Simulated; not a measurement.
# Is this MgCdSe₂ stable against decomposition?

The calculation used an electronic-structure code, DFT PBE, scalar-relativistic, plane waves, PAW. Settings: cutoff 420 eV, Γ-centred meshes spaced at most about 0.3 Å⁻¹ (2π included), Gaussian smearing. No spin polarisation.

Energies over the elements count from the elements' standard structures at the same level, with no fitted energy shifts.

All energies are static (0 K, no zero-point motion). The reference form of Se is held partly by dispersion forces, which this level lacks.

The competitors are the elements and 15 reference phases of this chemical system (from databases or known types, among them CdSe, CdSe2, Mg15Cd, Mg2Cd, Mg3Cd, Mg5Cd, Mg5Se, Mg7Cd), relaxed at the same level; other known phases may be missing.

The candidate was reached from: AlAgS2 type (P3m1).

```
Mg Cd Se
1.0
     4.22452    0.00000    0.00000
    -2.11226    3.65854    0.00000
     0.00000    0.00000    6.81874
Mg Cd Se
1 1 2
Direct
  0.33333 0.66667 0.57960
  0.00000 0.00000 0.04573
  0.33333 0.66667 0.19900
  0.66667 0.33333 0.72066
```

The lowest competing mixture at this composition:

| phase | space group | source | share of atoms | ΔE_f (eV/atom) |
| --- | --- | --- | --- | --- |
| CdSe | F-43m (No. 216) | Materials Project | 0.5000 | -0.633 |
| MgSe | P6_3mc (No. 186) | Materials Project | 0.5000 | -1.261 |

Q: What are the hull's energy here, the candidate's formation energy and its margin?

A: The hull lies at -0.947 eV/atom, the weighted sum of the last column. The candidate has -0.834 eV/atom, which is 113 meV/atom above it. The candidate matches no cell in the subsets of the Crystallography Open Database and the Materials Project at hand. It is metastable at best. Whether it is a true minimum wasn't tested by phonons.
